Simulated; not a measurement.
Profile along the Sc–Pt line in ScPt3 (Cu3Au type)

ScPt3 (Cu3Au type), conventional cell a = b = c = 4.0058 Å, α = β = γ = 90.00°. The calculation uses the primitive cell of 4 atoms, to which meshes and values per cell refer.

Fields along a shortest Sc–Pt line of a {110} plane (2.83 Å), from Sc to Pt, interpolated on the slice's grid (step about 0.2 Å). Calculation: PBE (plane waves to 420 eV, PAW, scalar-relativistic). k mesh 12×12×12. These are valence fields of a PAW run, semicore shells included where kept as valence: close to a nucleus they are smooth pseudo fields. ScPt3 is run without spin polarisation. ScPt3 was relaxed with its symmetry unable to fall. Spin-orbit coupling is left out, though Pt is heavy.

```csv
distance from Sc (Å),valence electron density (e/Å³),electron localisation function
0.00,7.37,x
0.28,6.91,x
0.57,3.63,0.75
0.85,0.82,0.43
1.13,0.24,0.10
1.42,0.26,0.27
1.70,0.53,0.36
1.98,1.77,0.49
2.26,5.92,0.65
2.55,10.41,x
2.83,12.00,x
```

x: too close to a nucleus for the ELF to mean much.

Density on the Sc–Pt line (2.83 Å) at its density minimum, 1.3 Å from Sc: 0.22 e/Å³. ELF at that point: 0.2.
